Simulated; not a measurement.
Input and command of a plane-wave DFT calculation:

```yaml
crystal:
  lattice:
    - [3.524589807, 0.0, 0.0]
    - [0.0, 3.7668120684, 0.0]
    - [-1.755254618, 0.0, 6.9197948135]
  atoms:
    - { symbol: Ca, position: [0.8846424801, 0.5, 0.96892543] }
    - { symbol: Ca, position: [0.6540478023, 0.5, 0.5251112747] }
    - { symbol: H, position: [0.4714416084, 0.5, 0.1820656051] }
    - { symbol: H, position: [0.2681493418, 0.5, 0.745485984] }
    - { symbol: H, position: [0.8050840923, 0.0, 0.124596575] }
    - { symbol: H, position: [0.1601224158, 0.0, 0.4550109513] }
    - { symbol: H, position: [0.9711299314, 0.0, 0.2206958156] }
    - { symbol: H, position: [0.7853823278, 0.0, 0.7781083643] }
basis:
  ecutwfc: 420
kpoints:
  mp_grid: { grid: [6, 6, 4] }
hamiltonian:
  xc: pbe
scf:
  occupations: { method: gaussian, width: 0.1 }
  lower_state_search: "off"
output:
  forces: true
  stress: true
  eigenvalues: true
```

```bash
dft run input.yaml --threads 1 --pin off --max-ram 2560MiB --backend cpu --events-out ev --progress --plain --runs-dir out
```

Processor: Arm Neoverse V2, 1 thread, on a host shared with other jobs.

Task: Estimate time, memory and problem size.

Result: About 7.7 s on 1 thread of Arm Neoverse V2, on a shared host, peak memory 0.38 GiB. It solves 21 bands at 56 k points (the mesh reduced by the symmetry that the task leaves, which can be less than the crystal's) with about 1811 plane waves, in 7 SCF iterations.
